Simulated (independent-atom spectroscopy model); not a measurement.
Calculated: specular X-ray reflectivity by Parratt recursion with Névot-Croce roughness and Henke factors; no beam divergence or background; θ is the grazing angle of incidence, not 2θ. Photon energy 10000 eV (λ = 1.2398 Å).

Task: A film of TiO₂ lies on Si (density 2.33 g/cm³, roughness 0.46 nm). What thickness, density and surface roughness give this curve?

| θ (°) | log₁₀ R |
| --- | --- |
| 0.08 | -0.01 |
| 0.11 | -0.02 |
| 0.14 | -0.02 |
| 0.17 | -0.04 |
| 0.2 | -0.07 |
| 0.23 | -0.35 |
| 0.26 | -1.10 |
| 0.29 | -1.14 |
| 0.32 | -1.96 |
| 0.35 | -1.65 |
| 0.38 | -1.82 |
| 0.41 | -2.49 |
| 0.44 | -2.22 |
| 0.47 | -2.21 |
| 0.5 | -2.71 |
| 0.53 | -2.83 |
| 0.56 | -2.56 |
| 0.59 | -2.79 |
| 0.62 | -3.31 |
| 0.65 | -3.02 |
| 0.68 | -2.94 |
| 0.71 | -3.31 |
| 0.74 | -3.59 |
| 0.77 | -3.25 |
| 0.8 | -3.30 |
| 0.83 | -3.75 |
| 0.86 | -3.75 |
| 0.89 | -3.49 |
| 0.92 | -3.65 |
| 0.95 | -4.10 |
| 0.98 | -3.90 |
| 1.01 | -3.74 |
| 1.04 | -3.98 |
| 1.07 | -4.35 |
| 1.1 | -4.06 |
| 1.13 | -3.98 |
| 1.16 | -4.29 |
| 1.19 | -4.52 |
| 1.22 | -4.23 |
| 1.25 | -4.23 |
| 1.28 | -4.57 |
| 1.31 | -4.66 |
| 1.34 | -4.40 |
| 1.37 | -4.47 |
| 1.4 | -4.83 |
| 1.43 | -4.79 |
| 1.46 | -4.58 |
| 1.49 | -4.71 |
| 1.52 | -5.05 |
| 1.55 | -4.92 |
| 1.58 | -4.77 |
| 1.61 | -4.94 |
| 1.64 | -5.23 |
| 1.67 | -5.05 |
| 1.7 | -4.96 |
| 1.73 | -5.17 |
| 1.76 | -5.38 |
| 1.79 | -5.19 |
| 1.82 | -5.15 |
| 1.85 | -5.38 |

Result: The curve was made with thickness 30.6 nm, density 3.72 g/cm³ and roughness 0.31 nm. In a fit the fringe spacing fixes the thickness, the fringe contrast, and the critical angle where the film's is the higher one, the density, and the decay at high angle the roughness. Three successive clear minima on this grid, from 1.52° to 1.76°, give λ/(2Δsin θ) ≈ 30 nm without a refraction correction.
